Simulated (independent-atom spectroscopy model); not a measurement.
Simulated ion backscattering from a thin film (Rutherford cross sections with L'Ecuyer screening, mean atomic weights, no energy loss or resonances); ideal resolution, and atoms about as light as the ion give no peak. Conditions: 2.3 MeV ⁴He ions, scattering angle 165°.

Task: Which composition gives this spectrum?

| energy (keV) | relative intensity |
| --- | --- |
| 1278 | 17.6 |
| 1795 | 12.9 |
| 2054 | 100.0 |

In this model the signal per atom, relative to the largest, is 0.0503 for the peak at 1278, 0.259 for the peak at 1795, 1.00 for the peak at 2054.

A. La₂Al₃Cu₇
B. LaAlCu₄
C. La₂Al₇Cu
D. LaAl₂Cu₃

Result: C. Assignments: 1278 Al, 1795 Cu, 2054 La. Intensity over signal per atom gives Al 17.6/0.0503 ≈ 350, Cu 12.9/0.259 ≈ 50, La 100.0/1.00 ≈ 100, in the ratio 7 : 1 : 2.
